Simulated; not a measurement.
Input:

BPO$_{4}$:
```cif
data_B2O8P2
_chemical_formula_sum 'B2 P2 O8'
_space_group_name_H-M_alt 'I-4'
_space_group_IT_number 82
_space_group_name_Hall 'I -4'
_cell_length_a 4.43553
_cell_length_b 4.43553
_cell_length_c 6.70772
_cell_angle_alpha 90.000
_cell_angle_beta 90.000
_cell_angle_gamma 90.000
loop_
_atom_site_label
_atom_site_type_symbol
_atom_site_symmetry_multiplicity
_atom_site_Wyckoff_symbol
_atom_site_fract_x
_atom_site_fract_y
_atom_site_fract_z
_atom_site_occupancy
B1 B 2 d 0.50000 0.00000 0.25000 1
P1 P 2 a 0.00000 0.00000 0.00000 1
O1 O 8 g 0.25886 0.13259 0.12695 1
```
(The calculation used a cell of 6 atoms; values per cell refer to that cell.)

This is the PBE-relaxed structure.

**Question.** All from DFT-PBE with PAW potentials, unless another level is named. Predict the formation energy from the elements (no fitted shifts).

**Answer.** -2.27 eV/atom.

**Question.** Give the band gap.

**Answer.** 7.26 eV (indirect).

**Question.** And the smallest direct gap on the standard path?

**Answer.** 7.40 eV.

**Question.** And the conduction-band minimum?

**Answer.** at Γ.

**Question.** Give the valence-band maximum.

**Answer.** at M.

The first step of the workflow began from a Materials Project structure, measured or hypothetical; the Crystallography Open Database files this formula in space group No. 82, but the cells were not matched. Whether it is the stable phase at ambient conditions was not checked. The cell was relaxed with PBE under the symmetry of its start; whether a distortion lowers the energy is not shown. The references are the lowest solids computed at this level, not always the standard phases (solids in place of the gases).

Potentials: the later of the program's two PAW sets.
